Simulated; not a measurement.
Rb₂PdF₆ (space group Fm-3m)

```cif
data_F24Pd4Rb8
_chemical_formula_sum 'Rb8 Pd4 F24'
_space_group_name_H-M_alt 'Fm-3m'
_space_group_IT_number 225
_space_group_name_Hall '-F 4 2 3'
_cell_length_a 8.56326
_cell_length_b 8.56326
_cell_length_c 8.56326
_cell_angle_alpha 90.000
_cell_angle_beta 90.000
_cell_angle_gamma 90.000
loop_
_atom_site_label
_atom_site_type_symbol
_atom_site_symmetry_multiplicity
_atom_site_Wyckoff_symbol
_atom_site_fract_x
_atom_site_fract_y
_atom_site_fract_z
_atom_site_occupancy
Rb1 Rb 8 c 0.25000 0.25000 0.25000 1
Pd1 Pd 4 a 0.00000 0.00000 0.00000 1
F1 F 24 e 0.00000 0.00000 0.22376 1
```
(The calculation used a cell of 9 atoms; values per cell refer to that cell.)

The volume is varied about the relaxed value V₀ at fixed cell shape. The atoms relax within the cell's symmetry.

All values below come from PBEsol (plane waves to 420 eV, PAW, scalar-relativistic). k mesh 7×7×7 (Γ-centred), Fermi-Dirac smearing 0.05 eV. E stands for the smeared free energy. Compression counts positive. Rb2PdF6 is run without spin polarisation and with no Hubbard U. Rb2PdF6 was relaxed with its symmetry unable to fall. ΔE is measured from the relaxed starting cell.

The scan covers V/V₀ from 0.900 to 1.100 in 9 points.

What bulk modulus B₀ follows from a third-order Birch-Murnaghan fit?

17.3 GPa.

What is the fitted pressure derivative B₀′?

5.7.

(Under strain, the slope of the energy per volume gives the stress and its curvature an elastic modulus.)
